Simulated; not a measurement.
# Tunnel barriers from complex bands

A short materials screen. For a tunnel junction or a leaky gate film, the slowest evanescent state at the electrodes' Fermi level sets the resistance.

The reference row is MgO. The Fermi level is put at mid-gap. Of the planes computed for each crystal, the one with the slowest decay is listed. Wanted: the thickness for 6 decades of attenuation, and how many decades a 1.5 nm film gains over the reference.

Data:

Methods, by column: plane, in the cell as filed, gap, decay constant k, slowest state: r²SCAN, complex band structure, on cells taken as filed or relaxed beforehand.

The figures follow from the printed values by these rules: decades per nm = 2k × 10 Å/ln 10 = 8.686 k; thickness = 6/(decades per nm); extra decades of a 1.5 nm film = 1.5 × (row − reference).

| crystal | plane, in the cell as filed | gap on the mesh (eV) | k at mid-gap (1/Å) | planes computed | slowest state | decades per nm | thickness (nm) | decades beyond the reference |
|---|---|---|---|---|---|---|---|---|
| MgHOF (Pnma, oP16) | (010) | 5.48 | 0.433 | 2 | at Γ | 3.761 | 1.60 | 0.9 |
| Ca4LaB3O10 (Cm, mS36) | (100) | 4.84 | 0.442 | 1 | at Γ | 3.839 | 1.56 | 1.0 |
| KLi2H3O3 (P2₁/m, mP18) | (110) | 4.92 | 0.452 | 1 | at Γ | 3.926 | 1.53 | 1.2 |
| MgO (rock salt), reference | (111) | 5.76 | 0.362 | 3 | at Γ | 3.144 | 1.91 | 0.0 |

Whether these are the forms stable at ambient conditions was not checked: MgHOF (Pnma, oP16); Ca4LaB3O10 (Cm, mS36); KLi2H3O3 (P2₁/m, mP18). Cells under pressure at the level used (negative: too large): MgHOF (Pnma, oP16) −4 GPa, Ca4LaB3O10 (Cm, mS36) −3 GPa, KLi2H3O3 (P2₁/m, mP18) −3 GPa. Spin–orbit coupling is left out unless named; no shift is given for Ca4LaB3O10 (Cm, mS36).

Worked example:

Arithmetic for MgHOF (Pnma, oP16):

- decades per nm: 8.686 × 0.433 = 3.761
- thickness: 6/3.761 = 1.60 nm
- decades beyond the reference: 1.5 × (3.761 − 3.144) = 0.9

Arithmetic for MgO:

decades per nm: 8.686 × 0.362 = 3.144; thickness: 6/3.144 = 1.91 nm.

Result:

By decades per nm (highest first): KLi2H3O3 (P2₁/m, mP18) (3.926 ± 0.24) ≈ Ca4LaB3O10 (Cm, mS36) (3.839 ± 0.23) ≈ MgHOF (Pnma, oP16) (3.761 ± 0.23), MgO (3.144 ± 0.19). The ± follows from allowances picked for this note (decay constant k 6 %), carried to first order and added in quadrature; ≈ joins neighbours closer than their two ± added in quadrature. 3 of the 3 others clearly beat the reference on this figure.

Caveats:

The gaps are the functional's own, as a rule smaller than measured ones, and k shrinks with them; planes not computed could decay more slowly; interface matching and symmetry filtering by the electrodes are not included. Where several phases of a formula are at hand, those over 0.1 eV/atom above the lowest were not drawn (by r²SCAN where it compared them, else by the largest value; a layered or molecular lowest phase counts only with a dispersion term); other phases could lie lower still. Crystals of Pb, Bi, Tl or Hg, those whose gap spin–orbit coupling moves by over 0.3 eV, and those of Te, I or Sb with no such test at hand were not drawn. Rows were sampled with a lean to familiar crystals, related or not, whatever their agreement with measurement; tables with many equal figures were not kept. Limits of the draw: gap over 1 eV, no layered crystals, primitive or conventional cells alone; no unfamiliar magnets, and cubic perovskites only if shown or known to be stable. As a rule kept out of such tables: 4f compounds, open-shell compounds run without a Hubbard term, cells found unstable in the tests at hand, cells close to a higher symmetry, and runs set to a pressure or over 12 % in volume from the crystal's fullest run.
